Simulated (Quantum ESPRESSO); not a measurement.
Field gradients of NaLi3(CO3)2 from a PBE PAW density (pw.x of a modified build of Quantum ESPRESSO, JTH datasets) with the all-electron reconstruction of Petrilli and co-workers, 30 Ha, k-mesh 6×6×4 through Γ:

```
CELL_PARAMETERS angstrom
      4.75471     0.00000     0.00000
     -2.37735     4.11770     0.00000
      0.00000     0.00000     5.58710
ATOMIC_POSITIONS crystal
  Na 0.66667 0.33333 0.50000
  Li 0.33333 0.66667 0.50000
  Li 0.33333 0.66667 0.00000
  Li 0.66667 0.33333 0.00000
  C  0.00000 0.00000 0.75940
  C  0.00000 0.00000 0.24060
  O  0.01851 0.28205 0.24019
  O  0.01851 0.73647 0.75981
  O  0.71795 0.98149 0.75981
  O  0.26353 0.98149 0.24019
  O  0.71795 0.73647 0.24019
  O  0.26353 0.28205 0.75981
```
The cell was made here from a computed Materials Project entry: one of 4 Li replaced by Na, cell and atoms relaxed (PBE without dispersion, pw.x of Quantum ESPRESSO, symmetry kept). The parent is Li2CO3 in P6₃/mcm; whether this form has been observed was not checked. The swapped cell is a model, not a known phase. Stability against distortions was not tested.

Vzz is the sum of three terms, each taken along its main axis: the smooth valence density, the ions (nucleus and frozen core) with the augmentation charges of all other spheres, and the all-electron minus smooth density in the atom's own sphere. The split hangs on the datasets.  Cores are frozen. Against all-electron runs on small test molecules, this scheme's |Vzz| missed by +9 % on C, −2 to +6 % on O. Na had no test against all-electron runs. Where η passes 0.9 the sign of Vzz means little.

| site | smooth valence density | ions and other spheres | own sphere | Vzz (a.u.) |
|---|---|---|---|---|
| Na (atom 1) | -0.013 | 0.004 | … | … |
| C (atoms 5, 6) | 1.125 | -0.923 | … | … |

Task: Fill in the missing entries.

Result: 
- Na (atom 1), own sphere: -0.092
- Na (atom 1), Vzz (a.u.): -0.101
- C (atoms 5, 6), own sphere: 0.182
- C (atoms 5, 6), Vzz (a.u.): 0.385
